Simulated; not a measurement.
Sn (hcp (Mg type), P6_3/mmc) at seven volumes, PBEsol in a plane-wave PAW code, shape and atoms relaxed at each. One row is withheld.

| V (Å³/atom) | P (GPa) |
|---|---|
| 23.877 | 6.65 |
| 24.664 | 4.04 |
| 25.451 | 1.85 |
| 26.238 | 0.00 |
| 27.026 | ? |
| 27.813 | -2.82 |
| 28.600 | -3.89 |

**Question.** Fit the shown pressures and predict the withheld one.

**Answer.** P = (3/2)B₀(x^(7/2) − x^(5/2))[1 + (3/4)(B′ − 4)(x − 1)] with x = (V₀/V)^(2/3). Least squares on the six rows gives V₀ = 26.242 Å³/atom, B₀ = 55.9 GPa, B′ = 4.90. At V = 27.026, x = 0.9806 and P = -1.53 GPa. The run itself gave -1.54 GPa.

The start of the workflow was typed in or built on a structure type; neither database checked (COD, Materials Project) lists it. It is not the phase usual at ambient conditions (space group No. 141). The PBEsol relaxation kept the symmetry of its start; of distortions, only those at the zone centre were tested. Scalar-relativistic: spin–orbit coupling is off unless named, which matters more the heavier the elements.

Potentials: the earlier of the program's two PAW sets. The files were generated under PBE; for other functionals the program regenerates the frozen cores, and for LDA and PBEsol the local potential too.
